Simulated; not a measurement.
Data:

Si₃N₄:
```yaml
crystal:
  lattice:
    - [7.62466, 0.00000, 0.00000]
    - [-3.81233, 6.60315, 0.00000]
    - [0.00000, 0.00000, 2.91047]
  atoms:
    - { symbol: Si, position: [0.17396, 0.76758, 0.25000] }
    - { symbol: Si, position: [0.40638, 0.17396, 0.75000] }
    - { symbol: Si, position: [0.23242, 0.40638, 0.25000] }
    - { symbol: Si, position: [0.82604, 0.23242, 0.75000] }
    - { symbol: Si, position: [0.59362, 0.82604, 0.25000] }
    - { symbol: Si, position: [0.76758, 0.59362, 0.75000] }
    - { symbol: N, position: [0.33333, 0.66667, 0.25000] }
    - { symbol: N, position: [0.66667, 0.33333, 0.75000] }
    - { symbol: N, position: [0.33000, 0.02963, 0.25000] }
    - { symbol: N, position: [0.30037, 0.33000, 0.75000] }
    - { symbol: N, position: [0.97037, 0.30037, 0.25000] }
    - { symbol: N, position: [0.67000, 0.97037, 0.75000] }
    - { symbol: N, position: [0.69963, 0.67000, 0.25000] }
    - { symbol: N, position: [0.02963, 0.69963, 0.75000] }
```

This is the PBEsol-relaxed structure.

All from DFT-PBEsol with PAW potentials, unless another level is named. Predict the formation energy from the elements (no fitted shifts).

-1.21 eV/atom.

Next, the band gap?

4.19 eV (indirect).

Predict the electron effective mass.

0.22, 1.4, 1.4 mₑ (principal values).

Space group P6_3/m. Symmetry was held in the PBEsol relaxation; of distortions, only those at the zone centre were tested. The references are the lowest solids computed at this level, not always the standard phases (solids in place of the gases).

Potentials: the later of the program's two PAW sets.
